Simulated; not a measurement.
InP (wurtzite, P6_3mc) at seven volumes, DFT-HSE06 with PAW potentials, shape and atoms relaxed at each. One row is withheld.

```
V (Å³/atom)  P (GPa)  gap on the k-mesh (eV)
-----------  -------  ----------------------
23.387          8.04                    2.01
24.158             ?                       ?
24.929          2.25                    1.63
25.700         -0.01                    1.44
26.471         -1.92                    1.25
27.242         -3.54                    1.07
28.013         -4.91                    0.89
```

Problem. Fit the shown pressures and predict the withheld one.

Solution. Third-order Birch–Murnaghan: P = (3/2)B₀(x^(7/2) − x^(5/2))[1 + (3/4)(B′ − 4)(x − 1)] with x = (V₀/V)^(2/3). Least squares on the six rows gives V₀ = 25.697 Å³/atom, B₀ = 69.06 GPa, B′ = 4.49. At V = 24.158, x = 1.0420 and P = 4.90 GPa. The run itself gave 4.91 GPa.

Problem. Do the same for the gap.

Solution. A parabola in y = ln(V/V₀) gives E_g = 1.44 + (-6.2)y + (-2)y² eV; at y = -0.0618 that is 1.82 eV. The run gave 1.82 eV.

The workflow started from a Materials Project entry (that database holds measured and hypothetical structures alike); the Crystallography Open Database copy checked does not list it. It is not the phase usual at ambient conditions (space group No. 216). The cell was relaxed with HSE06 under the symmetry of its start; whether a distortion lowers the energy is not shown. Scalar-relativistic: spin–orbit coupling is off unless named, which matters more the heavier the elements.

Potentials: the earlier of the program's two PAW sets. The files were generated under PBE; for other functionals the program regenerates the frozen cores, and for LDA and PBEsol the local potential too.
